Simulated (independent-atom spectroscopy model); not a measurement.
## X-ray reflectivity of ZrO₂ / V / SiC

Model calculation of the specular X-ray reflectivity by Parratt recursion with Névot-Croce roughness and Henke factors; no beam divergence or background; θ is the grazing angle of incidence, not 2θ. Photon energy 10000 eV; layers from the top.

| layer | density (g/cm³) | thickness (nm) | roughness of its top (nm) |
| --- | --- | --- | --- |
| ZrO₂ | 5.29 | 48.8 | 0.4 |
| V | 5.77 | 4.31 | 0.54 |
| SiC | 3.21 | substrate | 0.42 |

```
θ (°)  log₁₀ R
 0.06    -0.01
 0.07    -0.01
 0.08    -0.01
 0.09    -0.01
  0.1    -0.01
 0.11    -0.01
 0.12    -0.01
 0.13    -0.01
 0.14    -0.02
 0.15    -0.02
 0.16    -0.02
 0.17    -0.02
 0.18    -0.03
 0.19    -0.03
  0.2    -0.03
 0.21    -0.04
 0.22    -0.04
 0.23    -0.05
 0.24    -0.07
 0.25    -0.12
 0.26    -0.40
 0.27    -0.48
 0.28    -0.73
 0.29    -1.18
  0.3    -0.81
 0.31    -0.93
 0.32    -1.52
 0.33    -1.50
 0.34    -1.15
 0.35    -1.19
 0.36    -1.57
 0.37    -2.17
 0.38    -1.69
 0.39    -1.44
  0.4    -1.49
 0.41    -1.85
 0.42    -2.48
 0.43    -2.12
 0.44    -1.77
 0.45    -1.72
 0.46    -1.91
 0.47    -2.41
 0.48    -2.75
 0.49    -2.23
  0.5    -1.99
 0.51    -2.00
 0.52    -2.24
 0.53    -2.76
 0.54    -2.91
 0.55    -2.44
 0.56    -2.24
 0.57    -2.25
 0.58    -2.48
 0.59    -2.95
  0.6    -3.11
 0.61    -2.70
 0.62    -2.48
 0.63    -2.48
 0.64    -2.67
 0.65    -3.06
```

The reflectivity stays below one half from 0.26° on. Away from its ends the grid shows 7 minima deeper than 0.02 in log₁₀ R, and log₁₀ R is -3.1 at 0.65°.
